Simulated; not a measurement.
NaNbO3:
```cif
data_Na4Nb4O12
_chemical_formula_sum 'Na4 Nb4 O12'
_space_group_name_H-M_alt 'Pnma'
_space_group_IT_number 62
_space_group_name_Hall '-P 2ac 2n'
_cell_length_a 5.46973
_cell_length_b 7.68061
_cell_length_c 5.38148
_cell_angle_alpha 90.000
_cell_angle_beta 90.000
_cell_angle_gamma 90.000
loop_
_atom_site_label
_atom_site_type_symbol
_atom_site_symmetry_multiplicity
_atom_site_Wyckoff_symbol
_atom_site_fract_x
_atom_site_fract_y
_atom_site_fract_z
_atom_site_occupancy
Na1 Na 4 c 0.03177 0.75000 0.49373 1
Nb1 Nb 4 a 0.00000 0.00000 0.00000 1
O1 O 4 c 0.01761 0.25000 0.07705 1
O2 O 8 d 0.20928 0.03977 0.70790 1
```

Relaxed with LDA.

Which orbitals make up the states near the band edges in LDA (plane waves, PAW)?

Top 1 eV of the valence band: O 2p 96 %. Bottom 1 eV of the conduction band: Nb 4d 86 %, O 2p 13 %. Projections are on Löwdin-orthogonalised atomic valence shells; empty p or d shells of many metals are not among them.

Tabulate the density of states.

States/eV per cell of 20 atoms, in 0.25 eV bins, energy from the valence-band maximum.

| E (eV) | total | O 2p | Nb 4d | Na 3s |
|---|---|---|---|---|
| -5.35 | 0.00 | 0.00 | 0.00 | 0.00 |
| -5.10 | 5.50 | 3.31 | 2.06 | 0.00 |
| -4.85 | 11.10 | 7.00 | 3.49 | 0.02 |
| -4.60 | 10.63 | 6.79 | 3.29 | 0.07 |
| -4.35 | 13.84 | 9.05 | 4.06 | 0.12 |
| -4.10 | 14.41 | 9.61 | 4.01 | 0.14 |
| -3.85 | 11.27 | 7.75 | 2.88 | 0.09 |
| -3.60 | 10.13 | 7.15 | 2.33 | 0.14 |
| -3.35 | 13.50 | 9.71 | 2.99 | 0.12 |
| -3.10 | 12.47 | 9.08 | 2.73 | 0.11 |
| -2.85 | 13.99 | 10.38 | 2.92 | 0.09 |
| -2.60 | 14.68 | 11.12 | 2.89 | 0.07 |
| -2.35 | 13.99 | 11.11 | 2.23 | 0.04 |
| -2.10 | 12.04 | 9.92 | 1.47 | 0.06 |
| -1.85 | 11.73 | 10.02 | 1.03 | 0.13 |
| -1.60 | 12.21 | 10.72 | 0.77 | 0.17 |
| -1.35 | 12.49 | 11.24 | 0.61 | 0.15 |
| -1.10 | 16.41 | 15.07 | 0.69 | 0.10 |
| -0.85 | 21.14 | 19.71 | 0.79 | 0.09 |
| -0.60 | 25.03 | 23.87 | 0.56 | 0.07 |
| -0.35 | 15.63 | 15.20 | 0.15 | 0.05 |
| -0.10 | 15.82 | 15.52 | 0.08 | 0.04 |
| 0.15 | 0.00 | 0.00 | 0.00 | 0.00 |
| 0.40 | 0.00 | 0.00 | 0.00 | 0.00 |
| 0.65 | 0.00 | 0.00 | 0.00 | 0.00 |
| 0.90 | 0.00 | 0.00 | 0.00 | 0.00 |
| 1.15 | 0.00 | 0.00 | 0.00 | 0.00 |
| 1.40 | 0.00 | 0.00 | 0.00 | 0.00 |
| 1.65 | 0.00 | 0.00 | 0.00 | 0.00 |
| 1.90 | 0.00 | 0.00 | 0.00 | 0.00 |
| 2.15 | 0.03 | 0.00 | 0.03 | 0.00 |
| 2.40 | 1.94 | 0.12 | 1.81 | 0.00 |
| 2.65 | 3.07 | 0.31 | 2.72 | 0.00 |
| 2.90 | 3.52 | 0.51 | 2.95 | 0.01 |
| 3.15 | 4.37 | 0.78 | 3.48 | 0.02 |
| 3.40 | 5.34 | 1.11 | 4.08 | 0.04 |
| 3.65 | 5.57 | 1.28 | 4.08 | 0.06 |
| 3.90 | 7.06 | 1.80 | 4.97 | 0.08 |
| 4.15 | 9.84 | 2.70 | 6.70 | 0.15 |
| 4.40 | 10.57 | 2.97 | 7.03 | 0.19 |
| 4.65 | 12.22 | 3.46 | 7.98 | 0.24 |
| 4.90 | 13.32 | 3.88 | 8.38 | 0.37 |
| 5.15 | 9.63 | 2.82 | 5.82 | 0.34 |
| 5.40 | 6.83 | 2.06 | 4.00 | 0.29 |
| 5.65 | 2.45 | 0.75 | 1.41 | 0.12 |
| 5.90 | 0.23 | 0.07 | 0.13 | 0.01 |
| 6.15 | 0.04 | 0.00 | 0.00 | 0.02 |
| 6.40 | 0.33 | 0.01 | 0.00 | 0.15 |
| 6.65 | 0.56 | 0.03 | 0.02 | 0.25 |
| 6.90 | 0.87 | 0.06 | 0.09 | 0.34 |

The cell was relaxed with LDA under the symmetry of its start. At this level the phase is dynamically unstable (imaginary phonons). No spin polarisation was allowed. Scalar-relativistic: spin–orbit coupling is off unless named, which matters more the heavier the elements.

Potentials: the later of the program's two PAW sets.
